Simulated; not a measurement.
CrGe₂N₄:
```xyz
7
Lattice="2.9640 0.0000 0.0000 -1.4820 2.5669 0.0000 0.0000 0.0000 41.0000" Properties=species:S:1:pos:R:3 pbc="T T F"
N      0.0000     1.7113    16.8439
Ge     1.4820     0.8556    17.4995
N      1.4820     0.8556    19.3772
Cr     0.0000     0.0000    20.5000
N      1.4820     0.8556    21.6228
Ge     1.4820     0.8556    23.5005
N      0.0000     1.7113    24.1561
```
Free-standing layer in the xy plane with vacuum along z and no interaction between images.

Relaxed with PBE.

All from PBE (plane waves, PAW), unless another level is named. Give the electron affinity (Kohn–Sham).

5.65 eV.

What about the electron effective mass with spin–orbit coupling, in the valley at K?

band 1: 0.81 mₑ; band 2: 0.89 mₑ.

Predict the ionisation potential (Kohn–Sham).

5.75 eV.

Space group P-6m2 (MA2Z4 (prismatic core, outer Z over the empty site)-type). The layer was typed in or built on a layer type; whether it exists free-standing was not checked. Symmetry was held in the PBE relaxation; whether a distortion lowers the energy is not shown. The workflow began spin-polarised and lost its moments. The cell computed holds one magnetic atom, so no antiferromagnetic order was within reach. Scalar-relativistic: spin–orbit coupling is off unless named, which matters more the heavier the elements.

Potentials: the later of the program's two PAW sets.

Edges and masses are those of Kohn–Sham bands, whose gap is no quasiparticle gap.
